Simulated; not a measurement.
Sc$_{2}$F$_{2}$N:
```
CELL_PARAMETERS angstrom
      3.19620     0.00000     0.00000
     -1.59810     2.76799     0.00000
      0.00000     0.00000    36.00000
ATOMIC_POSITIONS crystal
  F  0.33333 0.66667 0.43287
  Sc 0.66667 0.33333 0.46602
  N  0.00000 0.00000 0.50000
  Sc 0.33333 0.66667 0.53398
  F  0.66667 0.33333 0.56713
```
Free-standing layer in the xy plane with vacuum along z and no interaction between images.

In-plane strain on the PBE-relaxed layer, atoms relaxed; plane-wave PAW PBE. Strained cells keep their symmetry and size, so buckling under compression is not allowed; words on stability below refer to the unstrained layer.

| strain x / y (%) | ΔE (meV/atom) | tension xx (N/m) | tension yy (N/m) | thickness (Å) | work function (eV) |
|---|---|---|---|---|---|
| -4 / -4 | 39.7 | -9.72 | -9.72 | 4.98 | 4.08 |
| -2 / -2 | 9.6 | -4.50 | -4.50 | 4.91 | 3.92 |
| -1 / 0 | 0.9 | -1.73 | -0.41 | 4.85 | 3.82 |
| 0 / 0 | 0.0 | 0.00 | 0.00 | 4.83 | 3.79 |
| 1 / 0 | 0.9 | 1.64 | 0.39 | 4.82 | 3.76 |
| 2 / 2 | 8.8 | 3.85 | 3.85 | 4.76 | 3.68 |
| 4 / 4 | 34.1 | 7.14 | 7.14 | 4.70 | 3.58 |

Space group P-3m1 (M2XT2 MXene (fcc sites)-type). The layer was typed in or built on a layer type; whether it exists free-standing was not checked. The cell was relaxed with PBE under the symmetry of its start; whether a distortion lowers the energy is not shown. The workflow began spin-polarised and lost its moments.

Potentials: the later of the program's two PAW sets.
